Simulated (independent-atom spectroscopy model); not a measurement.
# Angle-resolved photoemission from 7.6 nm BN on Al₂O₃

Model calculation of the angle-resolved photoelectron peak ratio of a uniform film on a substrate, with effective attenuation lengths from TPP-2M inelastic mean free paths (nominal band gaps) corrected for elastic scattering by the single-scattering albedo, Dirac-Hartree-Slater cross sections, magic-angle geometry in the dipole approximation. Angles are from the surface normal. Film BN (2.01 g/cm³) on Al₂O₃ (3.95 g/cm³), photon energy 1253.6 eV, peaks N 1s (film) and O 1s (substrate).

Attenuation lengths: 2.34 nm for the film peak in the film, 2.04 nm for the substrate peak in the film and 1.62 nm in the substrate.

The ratio is R = R∞·[1 − exp(−d/(L_f cos θ))]/exp(−d/(L_s cos θ)), with L_f and L_s the first two lengths and R∞ = 0.6317 the ratio of the bulk signals, which holds the third.

```
emission angle (°)  film/substrate ratio
                 0                  25.2
                10                  26.8
                20                  32.3
                30                  45.6
                40                  80.7
                45                   122
                50                   207
```
